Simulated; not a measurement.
**Polymorphs of NdTe2Se**

These are results of an electronic-structure code, DFT PBE, scalar-relativistic, plane waves, PAW, and for the lanthanide a 4f-in-core norm-conserving potential, not measurements. All cells share a 660 eV cutoff and Γ-centred k meshes spaced at most about 0.3 Å⁻¹ (about 0.25 or finer for metals, 2π included). No spin polarisation.

Formation energies are uncorrected and refer to the elements' standard structures at the same level.

Temperature and zero-point effects are left out. Only the structures computed here compete, so a lower one can exist. No dispersion correction is applied, so the spacing and binding between layers, chains or molecules are poorly described (P4/nmm), and this can change margins and order among such cells. Spin–orbit coupling, which can matter for Te, is left out. In I4/mmm, P4/mmm an odd number of valence electrons (the lanthanide is held trivalent, its 4f shell in the core) allows no gap without spin; another valence of the lanthanide, a larger cell or a magnetic state could open one. The reference forms of Se and Te are held partly by dispersion forces, which this level lacks.

Invented guesses were relaxed alike, and ends that match in structure were merged. ΔE counts from the first row. Coordination counts Se or Te atoms around Nd (for each partner element, those within 1.25 times its shortest distance or 1.15 times the sum of covalent radii, where it is the nearest in units of that sum or under 1.3; a plus sign parts groups by distance over the sum of covalent radii). The ends were matched against large subsets of the Crystallography Open Database and the Materials Project, so a missing match doesn't prove that a structure is unreported.

```json
{"#": "1", "reached from": "SmSb2Au type (P4/nmm)", "type and space group": "P4/nmm (No. 129)", "atoms": "8", "Å³/atom": "35.6", "coordination": "Nd 8", "ΔE (meV/atom)": "0", "gap on mesh (eV)": "0.00", "in databases": "no match"}
{"#": "2", "reached from": "random cell", "type and space group": "I4/mmm (No. 139)", "atoms": "4", "Å³/atom": "32.7", "coordination": "Nd 6", "ΔE (meV/atom)": "11", "gap on mesh (eV)": "0.00", "in databases": "no match"}
{"#": "3", "reached from": "ErAgSn2 type (P4/mmm)", "type and space group": "P4/mmm (No. 123)", "atoms": "4", "Å³/atom": "29.1", "coordination": "Nd 4+8", "ΔE (meV/atom)": "60", "gap on mesh (eV)": "0.00", "in databases": "no match"}
```

The lowest: Space group P4/nmm (No. 129), tetragonal, a = 4.212 Å, c = 16.048 Å. Around Nd lie 4 Se at 3.10 Å and 4 Te at 3.22 Å; around Te on a site of symmetry -4m2 lie 4 Te at 2.98 Å; around Te on a site of symmetry 4mm lie 4 Nd at 3.22 Å; Se is surrounded by 4 Se at 2.98 Å and 4 Nd at 3.10 Å. Its energy over the elements is −0.94 eV/atom. Whether it is stable depends on the other phases of the system, which aren't compared here. The Crystallography Open Database (COD) lists this formula in space group No. 63, and no cell compared here matches those entries.

```cif
data_structure
_symmetry_space_group_name_H-M 'P4/nmm:1'
_symmetry_Int_Tables_number 129
_cell_length_a 4.2121
_cell_length_b 4.2121
_cell_length_c 16.0480
_cell_angle_alpha 90.000
_cell_angle_beta 90.000
_cell_angle_gamma 90.000
_cell_volume 284.71
loop_
_atom_site_label
_atom_site_type_symbol
_atom_site_symmetry_multiplicity
_atom_site_Wyckoff_symbol
_atom_site_fract_x
_atom_site_fract_y
_atom_site_fract_z
_atom_site_occupancy
Nd1 Nd 2 c 0.00000 0.50000 0.64202 1
Te1 Te 2 a 0.50000 0.50000 0.00000 1
Te2 Te 2 c 0.00000 0.50000 0.28118 1
Se1 Se 2 b 0.50000 0.50000 0.50000 1
```

The second: Space group I4/mmm (No. 139), tetragonal, a = 4.234 Å, c = 14.596 Å. Nd is surrounded by 4 Se at 2.99 Å and 2 Te at 3.35 Å; Te is surrounded by 4 Te at 3.05 Å and 1 Nd at 3.35 Å; Se has 4 Nd at 2.99 Å. Counting Se or Te atoms around Nd, the first has Nd 8 and the second has Nd 6. The first holds Te–Te nets (shortest 2.98 Å); in the second the shortest Te–Te distance is 3.05 Å, near bonding range too. Cells relaxed within their symmetry can be saddle points.

```cif
data_structure
_symmetry_space_group_name_H-M 'I4/mmm'
_symmetry_Int_Tables_number 139
_cell_length_a 4.2344
_cell_length_b 4.2344
_cell_length_c 14.5955
_cell_angle_alpha 90.000
_cell_angle_beta 90.000
_cell_angle_gamma 90.000
_cell_volume 261.70
loop_
_atom_site_label
_atom_site_type_symbol
_atom_site_symmetry_multiplicity
_atom_site_Wyckoff_symbol
_atom_site_fract_x
_atom_site_fract_y
_atom_site_fract_z
_atom_site_occupancy
Nd1 Nd 2 a 0.00000 0.00000 0.00000 1
Te1 Te 4 e 0.00000 0.00000 0.22963 1
Se1 Se 2 b 0.50000 0.50000 0.00000 1
```

Some structure types and database cells were kept out of the candidates from the start, so a known form may be missing.

The lanthanide is trivalent by construction, without f bands, f moments or other valences. The reference runs of the other elements, and any phases without the lanthanide, used 420 eV, which shifts energies against them by under 10 meV/atom. The lanthanide's reference is the lowest of its hcp, dhcp and fcc cells.
